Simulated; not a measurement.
MgCl2 (CdI2 type)

```
MgCl2
1.0
    3.56521     0.00000     0.00000
   -1.78260     3.08756     0.00000
    0.00000     0.00000     5.68922
Mg Cl
1 2
Direct
  0.00000   0.00000   0.00000
  0.33333   0.66667   0.23940
  0.66667   0.33333   0.76060
```

Level of theory: LDA (plane waves to 420 eV, PAW, scalar-relativistic). Harmonic phonons by density-functional perturbation theory on a 8×8×4 k mesh, in cm⁻¹; i marks imaginary ones, q is in fractions of the reciprocal vectors of the cell shown, and the three acoustic modes at Γ are left out. The non-analytic (LO-TO) term is not included, so polar modes at Γ have their transverse values. The program warned that its band solver left a few bands short of their tolerance. MgCl2 was relaxed with its symmetry unable to fall.

### Question
Is the structure dynamically stable at Γ, M = (0.5, 0.0, 0.0), A = (0.0, 0.0, 0.5), L = (0.5, 0.0, 0.5)?

### Answer
No imaginary mode at these points (lowest 29 cm⁻¹ at A = (0.0, 0.0, 0.5)); other wave vectors were not tested.

### Question
Predict the phonon wavenumbers at Γ, M = (0.5, 0.0, 0.0), A = (0.0, 0.0, 0.5), L = (0.5, 0.0, 0.5).

### Answer
```tsv
q	wavenumbers (cm⁻¹)
Γ	164 (×2), 243, 263 (×2), 356
M = (0.5, 0.0, 0.0)	110, 128, 150, 185, 194, 235, 265, 271, 365
A = (0.0, 0.0, 0.5)	29 (×2), 60, 160 (×2), 236, 264 (×2), 404
L = (0.5, 0.0, 0.5)	106, 126, 155, 183, 193, 238, 266, 270, 358
```
